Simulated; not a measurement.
Task: Free-standing sheets of C, buckled pentagonal (penta-graphene)-type layer and VSb2Te4, MnBi2Te4-type layer are relaxed with r²SCAN+D4 (plane waves, PAW). Aligned at the vacuum level, what band offsets and what type of junction result?

Result: C: VBM -6.41, CBM -4.02 eV; VSb2Te4: VBM -4.23, CBM -3.91 eV. Valence offset 2.19 eV (VSb2Te4 higher), conduction offset 0.11 eV (C lower): type II (staggered).

Natural alignment of Kohn–Sham levels: no interface dipole, strain or quasiparticle shift.

Spin orders computed, not proven ground states: VSb2Te4, MnBi2Te4-type layer ferromagnetic. All cells were relaxed under the symmetry of their starts (and spin orders); stability against distortions was not tested throughout. Scalar-relativistic: spin–orbit coupling is off unless named, which matters more the heavier the elements. Constructed layers (a layer type filled with these elements): C, buckled pentagonal (penta-graphene)-type layer; VSb2Te4, MnBi2Te4-type layer.

Potentials: the later of the program's two PAW sets.

Edges and masses are those of Kohn–Sham bands, whose gap is no quasiparticle gap.
